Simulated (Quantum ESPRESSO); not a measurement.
# Moving one atom in Si4Ge3

The results below are calculated, not measured. They come from pw.x of Quantum ESPRESSO 7.5, a plane-wave density functional program, with PseudoDojo standard norm-conserving files (v0.5 for PBE, v0.4.1 for LDA and PBEsol). The cells are made up: elements, strain and atom displacements were drawn at random, and nothing was relaxed. There is no spin polarisation, spin-orbit coupling or dispersion term.

The cell has 8 sites of a zincblende or diamond lattice. Sites 1 to 4 hold empty Si Si Ge; sites 5 to 8 hold Si Si Ge Ge. Cell vectors in Å: (5.404, 0.026, 0.044); (0.026, 5.437, -0.007); (0.044, -0.007, 5.509). Settings: PBE, cutoff 1061 eV, 6 x 6 x 6 k mesh shifted by half a step, Fermi-Dirac smearing of 0.1 eV.

Each run shifts the Si atom on site 3 along y and leaves all else fixed. Site 8 is one of its nearest neighbours. E is the free energy of the cell above the lowest run shown.

| run | shift (Å) | Fy on site 3 (eV/Å) | Fy on site 8 (eV/Å) | P (GPa) | E (meV) |
| --- | --- | --- | --- | --- | --- |
| 1 | -0.1065 | 5.375 | -4.573 | 6.48 | 678.5 |
| 2 | -0.0803 | 4.834 | -4.273 | 6.24 | 544.8 |
| 3 | -0.0389 | 3.975 | -3.803 | 5.90 | 362.4 |
| 4 | -0.0245 | 3.676 | -3.641 | 5.80 | 307.3 |
| 5 | 0.0138 | 2.884 | -3.219 | 5.56 | 181.8 |
| 7 | 0.1085 | 0.969 | -2.233 | 5.19 | 0.0 |
| 6 | 0.0666 | ? | ? | ? | ? |

A rerun of one of these cells at 1347 eV and k mesh 8 x 8 x 8 moved values by no more than 0.006 eV in the cell's energy, 0.02 GPa in stress and 0.006 eV/Å in force.

## Worked fit

A parabola through the six runs shown gives Fy on site 3 = 3.171 - 20.52 u + 1.9 u² eV/Å, with u in Å and a scatter of 0.004 eV/Å. Minus the slope, 20.52 ± 0.16 eV/Å², is this atom's force constant along y at u = 0, with its periodic images moving too. The fitted force does not vanish within the range. The error is the larger of the fit's own and the change that a cubic makes, rounded up.

## Withheld run

Question: what Fy on site 3 should run 6 give?

The fit gives 1.813 eV/Å. The calculation gave 1.806 eV/Å.

| run | shift (Å) | Fy on site 3 (eV/Å) | Fy on site 8 (eV/Å) | P (GPa) | E (meV) |
| --- | --- | --- | --- | --- | --- |
| 6 | 0.0666 | 1.806 | -2.657 | 5.32 | 58.1 |